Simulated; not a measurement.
A starting guess for HfN:

```xyz
6
Lattice="6.0040 0.0000 0.0000 -3.0020 5.1996 0.0000 0.0000 0.0000 4.8447" Properties=species:S:1:pos:R:3 pbc="T T T"
Hf     3.0020     0.0000     0.0000
Hf     1.5010     2.5998     0.0000
Hf    -1.5010     2.5998     0.0000
N      0.0000     0.0000     0.0000
N      0.0000     3.4664     2.4224
N      3.0020     1.7332     2.4224
```

Question: What pressure does DFT-PBE with PAW potentials find here?

Answer: -24.1 GPa.

Question: Cell and atoms are relaxed under the start's symmetry. What changes?

Answer: The volume shrinks by 44.5 % and the energy changes by -2283 meV/atom; space group P6/mmm. Structure at the end of this first relaxation, on a coarse k-mesh:
```xyz
6
Lattice="5.4947 0.0000 0.0000 -2.7473 4.7585 0.0000 0.0000 0.0000 3.2129" Properties=species:S:1:pos:R:3 pbc="T T T"
Hf     2.7473     0.0000     0.0000
Hf     1.3737     2.3793     0.0000
Hf    -1.3737     2.3793     0.0000
N      0.0000     0.0000     0.0000
N      0.0000     3.1724     1.6065
N      2.7473     1.5862     1.6065
```

A made-up cell: these elements were put on the sites of a structure type; neither database checked (COD, Materials Project) lists it. It is not the phase usual at ambient conditions (space group No. 225). The cell was relaxed with PBE under the symmetry of its start; whether a distortion lowers the energy is not shown. No spin polarisation was allowed. Scalar-relativistic: spin–orbit coupling is off unless named, which matters more the heavier the elements.

Potentials: the later of the program's two PAW sets.
